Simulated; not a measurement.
A sheet of FSi$_{2}$ (diamond (111) sheet of 2 bilayers, P-3m1 in the vacuum cell, 6 atoms) under equal strain ε along x and y, atoms relaxed, plane-wave PAW r²SCAN+D4. Strained cells keep size and symmetry, so buckling is not allowed; words on stability below refer to the unstrained layer.

```json
[
 {"ε (%)": "-4", "tension xx (N/m)": "-6.79", "gap on the k-mesh (eV)": "1.04"},
 {"ε (%)": "-2", "tension xx (N/m)": "?", "gap on the k-mesh (eV)": "?"},
 {"ε (%)": "0", "tension xx (N/m)": "0.00", "gap on the k-mesh (eV)": "1.30"},
 {"ε (%)": "2", "tension xx (N/m)": "2.70", "gap on the k-mesh (eV)": "1.30"},
 {"ε (%)": "4", "tension xx (N/m)": "4.89", "gap on the k-mesh (eV)": "1.27"}
]
```

Q: Fit the shown tensions and predict the withheld one.

A: A parabola gives σ = 0.01 + 146.1ε + (-598)ε² N/m, whose slope estimates C11 + C12. At ε = -0.02 that is -3.15 N/m. The run itself gave -3.17 N/m.

Q: Do the same for the gap, with a straight line.

A: E_g = 1.21 + (3.04)ε eV gives 1.15 eV. The run gave 1.28 eV, so a line does not hold over the range.

The layer was typed in or built on a layer type; whether it exists free-standing was not checked. The r²SCAN+D4 relaxation kept the symmetry of its start; whether a distortion lowers the energy is not shown.

Potentials: the later of the program's two PAW sets.
